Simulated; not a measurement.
A starting guess for Al₂Os:

```
CELL_PARAMETERS angstrom
      0.00000     3.66951     3.66951
      3.66951     0.00000     3.66951
      3.66951     3.66951     0.00000
ATOMIC_POSITIONS crystal
  Al 0.62500 0.62500 0.62500
  Al 0.12500 0.62500 0.62500
  Al 0.62500 0.12500 0.62500
  Al 0.62500 0.62500 0.12500
  Os 0.25000 0.25000 0.25000
  Os 0.00000 0.00000 0.00000
```

Task: What pressure does plane-wave PAW PBEsol find here?

Result: -22.5 GPa.

Task: Cell and atoms are relaxed under the start's symmetry. What changes?

Result: The volume shrinks by 16.6 % and the energy changes by -228 meV/atom; space group Fd-3m. Structure at the end of this first relaxation, on a coarse k-mesh:
```
CELL_PARAMETERS angstrom
      0.00000     3.45354     3.45354
      3.45354     0.00000     3.45354
      3.45354     3.45354     0.00000
ATOMIC_POSITIONS crystal
  Al 0.62500 0.62500 0.62500
  Al 0.12500 0.62500 0.62500
  Al 0.62500 0.12500 0.62500
  Al 0.62500 0.62500 0.12500
  Os 0.25000 0.25000 0.25000
  Os 0.00000 0.00000 0.00000
```

A made-up cell: these elements were put on the sites of a structure type; neither database checked (COD, Materials Project) lists it. Its standing as an ambient phase is unchecked. The cell was relaxed with PBEsol under the symmetry of its start; its stability against distortions is not shown here. No spin polarisation was allowed. Spin–orbit coupling is left out wherever it is not named.

Potentials: the earlier of the program's two PAW sets. The files were generated under PBE; for other functionals the program regenerates the frozen cores, and for LDA and PBEsol the local potential too.
